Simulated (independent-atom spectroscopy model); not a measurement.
# X-ray reflectivity of WS₂ / Si / VO₂ / Nb₂O₅ / InP

Simulated: specular X-ray reflectivity by Parratt recursion with Névot-Croce roughness and Henke factors; no beam divergence or background; θ is the grazing angle of incidence, not 2θ. Photon energy 8047.8 eV; layers from the top.

```
layer  density (g/cm³)  thickness (nm)  roughness of its top (nm)
  WS₂                7            1.76                       0.52
   Si             2.17            7.29                       0.59
  VO₂             4.53            2.33                       0.15
Nb₂O₅             4.31             2.8                       0.52
  InP             4.81       substrate                       0.35
```

| θ (°) | log₁₀ R |
| --- | --- |
| 0.1 | -0.02 |
| 0.15 | -0.03 |
| 0.2 | -0.05 |
| 0.25 | -0.11 |
| 0.3 | -0.87 |
| 0.35 | -1.48 |
| 0.4 | -1.34 |
| 0.45 | -1.42 |
| 0.5 | -1.56 |
| 0.55 | -1.73 |
| 0.6 | -1.94 |
| 0.65 | -2.20 |
| 0.7 | -2.52 |
| 0.75 | -2.79 |
| 0.8 | -2.77 |
| 0.85 | -2.61 |
| 0.9 | -2.52 |
| 0.95 | -2.51 |
| 1 | -2.59 |
| 1.05 | -2.75 |
| 1.1 | -3.00 |
| 1.15 | -3.32 |
| 1.2 | -3.62 |
| 1.25 | -3.71 |
| 1.3 | -3.63 |
| 1.35 | -3.55 |
| 1.4 | -3.53 |
| 1.45 | -3.55 |
| 1.5 | -3.61 |
| 1.55 | -3.74 |
| 1.6 | -3.93 |
| 1.65 | -4.23 |
| 1.7 | -4.71 |
| 1.75 | -5.33 |
| 1.8 | -5.09 |
| 1.85 | -4.71 |
| 1.9 | -4.54 |
| 1.95 | -4.51 |
| 2 | -4.58 |
| 2.05 | -4.75 |

The reflectivity stays below one half from 0.3° on. Away from its ends the grid shows 4 minima deeper than 0.02 in log₁₀ R, and log₁₀ R is -4.8 at 2.05°.
